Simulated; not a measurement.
Input file for the unnamed code:

Unnamed-code input:
```yaml
crystal:
  lattice:
    - [-1.6059871432, 1.6059871432, 3.9033670713]
    - [1.6059871432, -1.6059871432, 3.9033670713]
    - [1.6059871432, 1.6059871432, -3.9033670713]
  atoms:
    - { symbol: Si, position: [0.3348188329, 0.3348188329, 0.0] }
    - { symbol: Si, position: [0.6651811671, 0.6651811671, 0.0] }
    - { symbol: W, position: [0.0, 0.0, 0.0] }
kpoints:
  mp_grid: { grid: [18, 18, 18] }
  band_path:
    path:
      - [[0.0, 0.0, 0.0], [0.0, 0.0, 0.5], [0.25, 0.25, 0.25], [0.0, 0.5, 0.0], [0.0, 0.0, 0.0], [0.5, 0.5, -0.5], [0.2923199698, 0.7076800302, -0.2923199698]]  # Γ-X-P-N-Γ-M-S
      - [[-0.2923199698, 0.2923199698, 0.2923199698], [0.0, 0.0, 0.0]]  # S_0-Γ
      - [[0.0, 0.0, 0.5], [-0.0846399395, 0.0846399395, 0.5]]  # X-R
      - [[0.5, 0.5, -0.0846399395], [0.5, 0.5, -0.5]]  # G-M
    npoints: 12
hamiltonian:
  xc: r2scan
  pseudopotentials: { paw: { folder: ./paw }, kind: paw }
scf:
  n_extra_bands: 8
  convergence: { dr2_threshold: 0.0000000001 }
  occupations: { method: gaussian, width: 0.05 }
checkpoint: { write: metal.run }
output:
  forces: true
  stress: true
  eigenvalues: true
  cutoff_correction: 700 eV
  dos:
    e_range: [-15.0, 12.0]
    de: 0.05
    nscf_kmesh: { grid: [27, 27, 27] }
    projected: { site_lists: { cell: [Si, W] } }
```

Output (shortened):

```
Pseudopotentials: kind: paw
Pseudopotential: Si, paw, valence charge 4
Pseudopotential: W, paw, valence charge 14
Functional definition: r2SCAN
Crystal: 3 atoms, lattice volume = 40.270 Å³
Basis set: ecut = 500 eV, 1023 PW (Γ), exchange–correlation on 144×144×144 points (64 copies of the dense FFT grid, shifted against one another)
Bands: 19, of which v1, the nominal top of the filled ones, is band 11 counted from 1 (10 counted from 0)
Symmetry: 16 space group operations
Space group: I4/mmm (ITA 139), of the structure as read, at distance tolerance 3.4e-5 Å
k-points: 480 of 5832
PAW frozen core: Si, regenerated for the run's functional
PAW frozen core: W, regenerated for the run's functional
Initial density: superposition of atomic densities (chi_scale 0.1, normalization cell, long waves kept (reshape's long-wave potential 0.00 eV rms))
Initial wavefunctions: pseudopotential atomic-orbital guess
Eigensolver: davidson
Functional: x = r2scan, c = r2scan; τ floored in thin density (d = 2e-4 eV/Å³)
SCF iter   1: F=—  HF=-11677.247854 eV  |F-HF|=—  |Δ(HF+E_count)|=         —  Δρ=4.69e-2  dr2=7.79e-1  dr2_τ=4.57e-2  ethr=3.10e-3  ⟨swp⟩=6.0  Hψ=54333  notcnv=0  defer=70
all-band conjugate gradients solve this SCF's bands
preconditioner: auto → Kerker (q_TF=auto, 2.467 Å⁻¹)
SCF iter   2: F=—  HF=-11677.315290 eV  |F-HF|=—  |Δ(HF+E_count)|=   6.74e-2  Δρ=2.85e-2  dr2=2.47e-1  dr2_τ=1.12e-2  ethr=3.10e-3  ⟨swp⟩=2.0  Hψ=15796  notcnv=0  defer=996
SCF iter   3: F=—  HF=-11677.314838 eV  |F-HF|=—  |Δ(HF+E_count)|=   4.52e-4  Δρ=5.69e-3  dr2=1.13e-2  dr2_τ=9.35e-4  ethr=1.12e-3  ⟨swp⟩=3.0  Hψ=15664  notcnv=0  defer=1005
SCF iter   4: F=—  HF=-11677.315669 eV  |F-HF|=—  |Δ(HF+E_count)|=   8.31e-4  Δρ=6.70e-4  dr2=1.24e-4  dr2_τ=1.21e-5  ethr=5.13e-5  ⟨swp⟩=2.0  Hψ=14309  notcnv=0  defer=1005
SCF iter   5: F=—  HF=-11677.315887 eV  |F-HF|=—  |Δ(HF+E_count)|=   2.18e-4  Δρ=2.04e-4  dr2=1.95e-5  dr2_τ=1.70e-6  ethr=5.65e-7  ⟨swp⟩=2.0  Hψ=12911  notcnv=0  defer=1005
SCF iter   6: F=—  HF=-11677.315905 eV  |F-HF|=—  |Δ(HF+E_count)|=   1.78e-5  Δρ=7.07e-5  dr2=1.86e-6  dr2_τ=1.81e-7  ethr=8.87e-8  ⟨swp⟩=2.0  Hψ=11432  notcnv=0  defer=1005
SCF iter   7: F=—  HF=-11677.315910 eV  |F-HF|=—  |Δ(HF+E_count)|=   5.20e-6  Δρ=1.24e-5  dr2=5.81e-8  dr2_τ=5.91e-10  ethr=8.47e-9  ⟨swp⟩=2.0  Hψ=12258  notcnv=0  defer=1005
SCF iter   8: F=—  HF=-11677.315910 eV  |F-HF|=—  |Δ(HF+E_count)|=   8.47e-8  Δρ=2.47e-6  dr2=3.70e-9  dr2_τ=3.21e-10  ethr=2.64e-10  ⟨swp⟩=2.0  Hψ=11523  notcnv=0  defer=1005
SCF iter   9: F=-11677.315910 eV  HF=-11677.315910 eV  |F-HF|=2.18e-11  |Δ(HF+E_count)|=  1.82e-11  Δρ=3.13e-7  dr2=2.13e-11  dr2_τ=1.27e-12  ethr=1.00e-12  ⟨swp⟩=8.7  Hψ=46625  notcnv=0
SCF 1 converged in 9 iterations: F = -11677.315910 eV  dr2 = 2.13e-11
NSCF: frozen V_eff on 112 k-points
NSCF: frozen V_eff on 1470 k-points
SCF converged after 9 iterations
Free energy (F): -11677.315910 eV
Harris-Foulkes:  -11677.315910 eV  (|F-HF|=2.18e-11)
Internal energy: -11677.315602 eV  (E = F + TS)
E sigma→0 (E₀):  -11677.315756 eV
Entropy (-TS):   -0.000308 eV (-0.103 meV/atom)
Estimated correction to a cutoff of 700 eV: -0.003926 eV
Fermi energy:    16.729590 eV
--- Per-component energies (eV) ---
  E_band       = -96.690138
  E_kinetic    = 514.018814
  E_local      = -881.479195  (includes V_loc(G=0)·N_el)
  E_nonlocal   = 17.259266
  E_hartree    = 385.172304
  E_xc         = -360.205426
  E_vxc        = -361.728585  (∫ρ·V_xc dr)
  E_paw        = -9644.420376  (= ΣΔE_a)
  E_vpaw       = -172.968475  (= ΣTr[D̂ρ^β])
  E_aug_tail   = 0.000090  (compensation charges beyond the density's cutoff)
  E_vtau       = 17.863399  (kinetic-family band-sum trace: ∫τ·v_τ [+ j·A + Jᵃ·Aᵃ] dr)
  E_ewald      = -1706.920059
  E_core_change = -0.741020  (= ΣΔE_core)
  E_smearing   = -0.000308  (= −TS)
  E_closure    = 0.000000  (closes the sum)
  Σ components = -11677.315910   (vs F -11677.315910, Δ=0.00e0)
  [band-id]    e_kinetic+e_local+e_nonlocal+2·e_hartree+e_vxc+e_vpaw+e_augmentation_tail+e_vtau = -96.690077   (vs E_band -96.690138, Δ=6.14e-5)
--- Forces (eV/Å), atoms counted from 1 ---
  atom   1  Si     0.00000000     0.00000000    -0.00164966
  atom   2  Si     0.00000000     0.00000000     0.00164966
  atom   3  W      0.00000000     0.00000000     0.00000000
  max |Σ_I F_I| component: 5.55e-17 eV/Å
--- Stress (GPa, compression-positive) ---
        0.003945       0.000000       0.000000
        0.000000       0.003945       0.000000
        0.000000       0.000000      -0.013309
  P = ⅓ Tr σ = -0.0018 GPa (-0.018 kbar)
  The stress holds the Pulay correction. Without it, at fixed plane waves, as pw.x and ABINIT print it: P = -0.0417 GPa
  The stress includes an estimate of the error left by incomplete SCF convergence (largest component -0.0001 GPa).
--- Band table (eV; the first three rows and the last of 480) ---
  k-point 0: bands = ["-58.9797", "-22.6269", "-22.5943", "-22.5943", "1.8222", "9.4480", "12.8813", "13.2984", "13.6490", "13.6490", "17.2999", "19.7491", "19.8579", "19.9040", "19.9040", "21.7005", "22.7241", "22.7241", "26.1732"]
  k-point 1: bands = ["-58.9792", "-22.6255", "-22.6014", "-22.6004", "1.9286", "9.5437", "12.4793", "13.3151", "13.3744", "14.0611", "16.7586", "19.5905", "19.9910", "20.0354", "20.1828", "21.7052", "22.8173", "23.0508", "26.6994"]
  k-point 2: bands = ["-58.9777", "-22.6215", "-22.6215", "-22.6181", "2.2429", "9.8135", "11.9232", "12.7174", "13.3708", "14.5835", "15.5975", "19.3820", "20.2206", "20.2911", "20.8348", "21.5959", "23.2546", "23.7635", "27.0313"]
  k-point 479: bands = ["-58.9795", "-22.6480", "-22.5960", "-22.5960", "4.2641", "5.0311", "12.7321", "14.0301", "15.7472", "15.7472", "16.1667", "16.1667", "17.4904", "21.6202", "22.2788", "23.3884", "25.0708", "25.7202", "25.7202"]
  band table: 19 of 19 bands, residual norms ≤ 1.0e-3 eV
```

Cost: about 90 core-seconds (a rough figure) on shared cores.

The r²SCAN relaxation kept the symmetry of its start. No spin polarisation was allowed. Spin–orbit coupling is left out wherever it is not named.

Potentials: the earlier of the program's two PAW sets. The files were generated under PBE; for other functionals the program regenerates the frozen cores, and for LDA and PBEsol the local potential too.

The unnamed code is a plane-wave DFT program.
